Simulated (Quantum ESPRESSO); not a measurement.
```
Li4NH
1.0
   -2.40611     2.40611     4.91995
    2.40611    -2.40611     4.91995
    2.40611     2.40611    -4.91995
H Li N
2 8 2
Direct
  0.00000   0.00000   0.00000
  0.75000   0.25000   0.50000
  0.19986   0.09740   0.48150
  0.84740   0.86590   0.39754
  0.61590   0.71836   0.51850
  0.46836   0.44986   0.60246
  0.55014   0.15260   0.01850
  0.90260   0.38410   0.10246
  0.13410   0.53164   0.98150
  0.28164   0.80014   0.89754
  0.50000   0.50000   0.00000
  0.25000   0.75000   0.50000
```

The geometry is that of Materials Project entry mp-30228, symmetrised and not relaxed again.

Q: What does PBEsol (pw.x of Quantum ESPRESSO, ONCV potentials, without SOC) give for the electronic structure near the Fermi level?

A: The PBEsol gap is indirect, 1.91 eV, from 75 % of the way from N to P to Γ; the smallest direct gap is 2.29 eV.
